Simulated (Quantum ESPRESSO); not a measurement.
**Electric field gradients in NaHF$_{2}$**

```yaml
crystal:
  lattice:
    - [2.53409, -2.86167, 0.00000]
    - [2.53409, 2.86167, 0.00000]
    - [-0.51649, 0.00000, 3.20284]
  atoms:
    - { symbol: Na, position: [0.26275, 0.73725, 0.50000] }
    - { symbol: H, position: [0.90168, 0.09832, 0.00000] }
    - { symbol: F, position: [0.12314, 0.28348, 0.89062] }
    - { symbol: F, position: [0.71652, 0.87686, 0.10938] }
```
The cell comes from the Materials Project (a computed structure). It is NaHF2 in C2; whether this form has been observed was not checked. Stability against distortions was not tested.

Convention: |Vzz| is the largest principal value, η_Q = (Vxx − Vyy)/Vzz, |C_Q| = |eQVzz/h|. Cores are frozen. Against all-electron runs on small test molecules, this scheme's |Vzz| missed by −3 to +1 % on H, −6 to +4 % (−29 % in KF) on F. Na had no test against all-electron runs.

Quadrupole moments taken as inputs (sizes, barn, from the tables of PySCF and pymatgen): ²³Na 0.104, ²H 0.00286.

Problem. What do the calculations give at each independent site (field gradients by the PAW reconstruction of the field gradient on a scalar-relativistic PBE ground state (a modified build of Quantum ESPRESSO, JTH datasets), 30 Ha, k-mesh 6×6×7 through Γ)?

Solution. 
```json
[
 {"site": "Na (atom 1)", "site symmetry": "2", "Vzz (a.u.)": "0.039", "η_Q": "0.49", "∣C_Q∣ (MHz)": "0.96 (²³Na)"},
 {"site": "H (atom 2)", "site symmetry": "2", "Vzz (a.u.)": "0.070", "η_Q": "0.06", "∣C_Q∣ (MHz)": "0.047 (²H)"},
 {"site": "F (atoms 3, 4)", "site symmetry": "1", "Vzz (a.u.)": "1.113", "η_Q": "0.18", "∣C_Q∣ (MHz)": "–"}
]
```
